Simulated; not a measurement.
TiO₂:
Space group I4₁/amd, origin choice 1 (No. 141); a = b = 3.7779 Å, c = 9.5834 Å, α = β = γ = 90.00°

```csv
atom,site,symmetry,x,y,z
Ti,4b,-4m2,0.0000,0.0000,0.5000
O,8e,2mm.,0.0000,0.0000,0.2927
```
(The calculation used a cell of 6 atoms; values per cell refer to that cell.)

Relaxed at zero pressure with plane-wave PAW r²SCAN.

Task: The volume is lowered by 6 % and shape and atoms relax at that volume. What pressure results, and how do the axes share the change?

Result: 12.6 GPa; a -0.8 %, b -0.8 %, c -4.4 %; the energy rises by 26 meV/atom.

Task: The gap sampled on the k-mesh is 2.54 eV before. And after?

Result: 2.47 eV.

Task: Give the new structure.

Result: 
Space group I4₁/amd, origin choice 1 (No. 141); a = b = 3.746 Å, c = 9.162 Å, α = β = γ = 90.00°

| atom | site | symmetry | x | y | z |
|---|---|---|---|---|---|
| Ti | 4b | -4m2 | 0.0000 | 0.0000 | 0.5000 |
| O | 8e | 2mm. | 0.0000 | 0.0000 | 0.2869 |

The phase is kept; no other phase was compared at this pressure.

Space group I4_1/amd (anatase). Symmetry was held in the r²SCAN relaxation. No spin polarisation was allowed.

Potentials: the later of the program's two PAW sets.
